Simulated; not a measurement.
A starting guess for Ge₂Sb₂Te₅:

```yaml
crystal:
  lattice:
    - [4.31603, 0.00000, 0.00000]
    - [-2.15802, 3.73779, 0.00000]
    - [0.00000, 0.00000, 17.80693]
  atoms:
    - { symbol: Te, position: [0.00000, 0.00000, 0.98706] }
    - { symbol: Sb, position: [0.33333, 0.66667, 0.09088] }
    - { symbol: Te, position: [0.66667, 0.33333, 0.19683] }
    - { symbol: Sb, position: [0.00000, 0.00000, 0.31859] }
    - { symbol: Te, position: [0.33333, 0.66667, 0.41239] }
    - { symbol: Te, position: [0.66667, 0.33333, 0.59623] }
    - { symbol: Ge, position: [0.00000, 0.00000, 0.66759] }
    - { symbol: Te, position: [0.33333, 0.66667, 0.79638] }
    - { symbol: Ge, position: [0.66667, 0.33333, 0.87522] }
```

What pressure and largest force component does r²SCAN+D4 (plane waves, PAW) find here?

-1.6 GPa and 0.78 eV/Å.

Cell and atoms are relaxed under the start's symmetry. What changes?

The volume shrinks by 4.0 % and the energy changes by -21 meV/atom; space group P3m1. Structure at the end of this first relaxation, on a coarse k-mesh:
```yaml
crystal:
  lattice:
    - [4.23165, 0.00000, 0.00000]
    - [-2.11583, 3.66472, 0.00000]
    - [0.00000, 0.00000, 17.78276]
  atoms:
    - { symbol: Te, position: [0.00000, 0.00000, 0.99549] }
    - { symbol: Sb, position: [0.33333, 0.66667, 0.09368] }
    - { symbol: Te, position: [0.66667, 0.33333, 0.20440] }
    - { symbol: Sb, position: [0.00000, 0.00000, 0.31960] }
    - { symbol: Te, position: [0.33333, 0.66667, 0.41562] }
    - { symbol: Te, position: [0.66667, 0.33333, 0.58614] }
    - { symbol: Ge, position: [0.00000, 0.00000, 0.66423] }
    - { symbol: Te, position: [0.33333, 0.66667, 0.79131] }
    - { symbol: Ge, position: [0.66667, 0.33333, 0.87070] }
```

The start of the workflow was typed in or built on a structure type; neither database checked (COD, Materials Project) lists it. It is not the phase usual at ambient conditions (space group No. 164). The cell was relaxed with r²SCAN+D4 under the symmetry of its start; its stability against distortions is not shown here. Spin–orbit coupling is left out wherever it is not named.

Potentials: the later of the program's two PAW sets.
